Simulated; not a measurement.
# AlN: computed property card

AlN:
```
CELL_PARAMETERS angstrom
      0.00000     2.03490     2.03490
      2.03490     0.00000     2.03490
      2.03490     2.03490     0.00000
ATOMIC_POSITIONS crystal
  Al 0.00000 0.00000 0.00000
  N  0.50000 0.50000 0.50000
```

Space group Fm-3m (No. 225), rock salt; conventional cell a = b = c = 4.0698 Å, α = β = γ = 90.00°.

Method: DFT-PBE with PAW potentials. Geometry: relaxed at this level of theory. Other levels are named where they apply.

### Cell and energy

```yaml
volume_per_atom: 8.43 Å³
density: 4.04 g/cm³
Formation energy from the elements (no fitted shifts): -1.19 eV/atom
```

### Electronic structure

```yaml
band_gap: 4.44 eV (indirect)
valence_band_maximum: at Γ
conduction_band_minimum: at X (3 equivalent valleys)
smallest_direct_gap_on_the_standard_path: 5.39 eV
electron_effective_mass: 0.33, 0.33, 0.58 mₑ (principal values)
Hole effective mass, band 1 of 3 at the edge: 0.93 along [100], 6.5 along [110], 2.2 along [111] (mₑ)
Hole effective mass, band 2 of 3 at the edge: 0.93 along [100], 0.93 along [110], 2.2 along [111] (mₑ)
Hole effective mass, band 3 of 3 at the edge: 0.32 along [100], 0.25 along [110], 0.23 along [111] (mₑ)
```

### Mechanics

```yaml
Bulk modulus (Birch–Murnaghan fit): 251 GPa
Pressure derivative B′: 4.0
```

This is a known high-pressure phase of the composition, computed here at zero pressure and temperature. The PBE relaxation kept the symmetry of its start; its stability against distortions is not shown here. The references are the lowest solids computed at this level, not always the standard phases (solids in place of the gases).

Potentials: the earlier of the program's two PAW sets.
